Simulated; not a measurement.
Relaxed candidate structures of Bi:

A. R-3m, hexagonal axes (No. 166), hR2; a = 4.5333 Å, b = 4.5333 Å, c = 11.6532 Å, α = 90.00°, β = 90.00°, γ = 120.00°; Bi 6c (0.000, 0.000, 0.237)

B. Cmcm (No. 63), oS4; a = 4.7099 Å, b = 4.4892 Å, c = 6.2516 Å, α = β = γ = 90.00°; Bi 4c (0.000, 0.591, 0.250)

Q: Order them by energy per atom (lowest first) at the level PBE-D3(BJ) (plane waves to 420 eV, PAW, scalar-relativistic).

A: A (reference, the lowest of the structures calculated here), B (+0.02 eV/atom)

Each run could gain symmetry but not lose that of its start, so entries can be saddle points. From databases, or of a type measured for this composition: R-3m, hR2; the others are generated cells (placed on structure types, drawn at random, substituted or restacked) that were not matched to a known phase here. Energies are at zero temperature and pressure, without zero-point motion. Each cell has its own k-point mesh; energy differences are given only to the digits this allows. No spin polarisation in the result.
